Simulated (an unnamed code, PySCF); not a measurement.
CBrF3 (SMILES FC(F)(F)Br): values from several kinds of calculation

**Molecular properties.** Dipole moment: 0.59 D (HF/def2-TZVP, PySCF) [1]. Dipole moment: 0.46 D (M06-2X/def2-TZVP, PySCF) [1]. Dipole moment: 0.19 D (PBE/def2-TZVP, PySCF) [1]. Highest occupied level: -12.42 eV (HF/def2-TZVP, PySCF) [1]. Highest occupied level: -10.52 eV (M06-2X/def2-TZVP, PySCF) [1]. Highest occupied level: -7.74 eV (PBE/def2-TZVP, PySCF) [1]. Mean static polarisability: 31.7 bohr³ (HF/def2-TZVP, PySCF) [1]. Mean static polarisability: 33.7 bohr³ (M06-2X/def2-TZVP, PySCF) [1]. Mean static polarisability: 35.2 bohr³ (PBE/def2-TZVP, PySCF) [1]. Orbital gap: 15.35 eV (HF/def2-TZVP, PySCF) [1]. Orbital gap: 10.41 eV (M06-2X/def2-TZVP, PySCF) [1]. Orbital gap: 5.70 eV (PBE/def2-TZVP, PySCF) [1]. Atomisation energy: 419.9 kcal/mol (CCSD(T)/CBS(cc-pVQZ,cc-pV5Z) + [CCSDT(Q) - CCSD(T)]/cc-pVDZ, the unnamed code) [2].

[1] gas phase, geometry B3LYP-D3(BJ)/def2-SVP. [2] electronic, to ground-state atoms. No spin-orbit coupling.

Each value carries the errors of the level beside it; levels differ from row to row.
